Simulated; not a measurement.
In PBEsol in a plane-wave PAW code, VS2 in the CdI2 type structure (P-3m1) relaxes to a = 3.127 Å, c = 5.756 Å. V has 6 nearest neighbours from 2.32 Å (octahedral); S has 3 nearest neighbours from 2.32 Å (trigonal pyramidal). Its formation energy from the elements is -0.95 eV/atom, with no fitted shifts.

Electronic character: metallic (no gap). The magnetic state found is non-magnetic (starting moments vanished).

The bulk modulus is 28.8 GPa. The relaxed-ion elastic constants in GPa are C11 = 189, C12 = 30.9, C13 = 14.8, C14 = -6.2, C33 = 30.8, C44 = 17.2. The elastic constants imply a Debye temperature near 389 K. The highest mode at Γ lies at 446 cm^-1.

The workflow started from a Materials Project entry (that database holds measured and hypothetical structures alike); the Crystallography Open Database copy checked does not list it. Its standing as an ambient phase is unchecked. Symmetry was held in the PBEsol relaxation; of distortions, only those at the zone centre were tested. The workflow began spin-polarised and lost its moments. A crystal of weakly bound layers computed without a dispersion correction: the cell and the soft elastic constants depend strongly on that. As this level gives no gap, shear constants depend on the k-mesh and smearing (Fermi–Dirac, 0.1 eV here). As this level gives no gap, phonon frequencies hold no LO–TO term and depend on the k-mesh and smearing (Fermi–Dirac, 0.1 eV here). The references are the lowest solids computed at this level, not always the standard phases.

Potentials: the later of the program's two PAW sets.
